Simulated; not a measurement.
**Frozen normal mode in ZrO$_{2}$**

These are results of DFT LDA, scalar-relativistic, plane waves, PAW, not measurements. The runs took a 420 eV cutoff, a Γ-centred 6×6×8 mesh and Gaussian smearing (0.05 eV). No spin polarisation. Energies are free energies at this smearing, counted from the undisturbed cell; pressure is positive in compression.

The starting cell (relaxed at this level; this rutile-type form isn't the usual structure):

```xyz
6
Lattice="4.8130 0.0000 0.0000 0.0000 4.8130 0.0000 0.0000 0.0000 3.2219" Properties=species:S:1:pos:R:3 pbc="T T T"
Zr    0.0000    0.0000    0.0000
Zr    2.4065    2.4065    1.6109
O     3.3422    1.4709    0.0000
O     0.9356    0.9356    1.6109
O     3.8774    3.8774    1.6109
O     1.4709    3.3422    0.0000
```

A zone-centre mode of this cell is frozen in: each atom moves by x times its row below, so x is the largest displacement.
```
atom ux uy uz
 Zr1   0.000   0.000  0.000
 Zr2   0.000   0.000  0.000
  O3   0.707   0.707  0.000
  O4   0.707  -0.707  0.000
  O5  -0.707   0.707  0.000
  O6  -0.707  -0.707  0.000
```

| x (Å) | ΔE (meV/cell) |
| --- | --- |
| -0.3000 | 196.0 |
| -0.1500 | 34.5 |
| 0.0000 | 0.0 |
| 0.0375 | 1.9 |
| 0.0750 | 7.7 |
| 0.1125 | 18.1 |
| 0.1875 | 58.2 |
| 0.2250 | 91.3 |
| 0.2625 | 136.3 |

Q: Predict the gap on the mesh (eV) at each point.

A:
| x (Å) | gap on the mesh (eV) |
| --- | --- |
| -0.3000 | 3.54 |
| -0.1500 | 3.52 |
| 0.0000 | 3.61 |
| 0.0375 | 3.57 |
| 0.0750 | 3.54 |
| 0.1125 | 3.53 |
| 0.1875 | 3.53 |
| 0.2250 | 3.54 |
| 0.2625 | 3.54 |

Cost: 9 of the runs behind this (LDA single point; inputs of 6 atoms) took 11 to 15 s of wall time each (median 12 s), on 2 threads of Intel Xeon at 2.5 GHz (Skylake/Cascade Lake). Launch command: `dft run input.yaml --threads 2 --pin off --max-ram 5120MiB --backend cpu --events-out ev --progress --plain --runs-dir out`. The hosts were shared, so the times are rough. The program was a development build.
